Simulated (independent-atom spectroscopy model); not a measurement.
X-ray reflectivity of GaP / TaN / HfO₂ / Zr / InP

Simulated: specular X-ray reflectivity by Parratt recursion with Névot-Croce roughness and Henke factors; no beam divergence or background; θ is the grazing angle of incidence, not 2θ. Photon energy 10000 eV; layers from the top.

```csv
layer,density (g/cm³),thickness (nm),roughness of its top (nm)
GaP,3.91,30,0.59
TaN,13.12,22.3,0.72
HfO₂,9.11,15.4,0.58
Zr,5.54,3.43,0.28
InP,4.81,substrate,0.92
```

| θ (°) | log₁₀ R |
| --- | --- |
| 0.06 | 0.00 |
| 0.07 | -0.01 |
| 0.08 | -0.01 |
| 0.09 | -0.01 |
| 0.1 | -0.01 |
| 0.11 | -0.01 |
| 0.12 | -0.01 |
| 0.13 | -0.01 |
| 0.14 | -0.01 |
| 0.15 | -0.02 |
| 0.16 | -0.02 |
| 0.17 | -0.02 |
| 0.18 | -0.03 |
| 0.19 | -0.03 |
| 0.2 | -0.04 |
| 0.21 | -0.06 |
| 0.22 | -0.11 |
| 0.23 | -0.32 |
| 0.24 | -0.60 |
| 0.25 | -0.22 |
| 0.26 | -0.16 |
| 0.27 | -0.18 |
| 0.28 | -0.26 |
| 0.29 | -0.39 |
| 0.3 | -0.45 |
| 0.31 | -0.38 |
| 0.32 | -0.32 |
| 0.33 | -0.33 |
| 0.34 | -0.39 |
| 0.35 | -0.52 |
| 0.36 | -0.74 |
| 0.37 | -1.02 |
| 0.38 | -1.19 |
| 0.39 | -1.19 |
| 0.4 | -1.10 |
| 0.41 | -1.04 |
| 0.42 | -1.06 |
| 0.43 | -1.18 |
| 0.44 | -1.38 |
| 0.45 | -1.67 |

The reflectivity stays below one half from 0.29° on. Away from its ends the grid shows 3 minima deeper than 0.02 in log₁₀ R, and log₁₀ R is -1.7 at 0.45°.
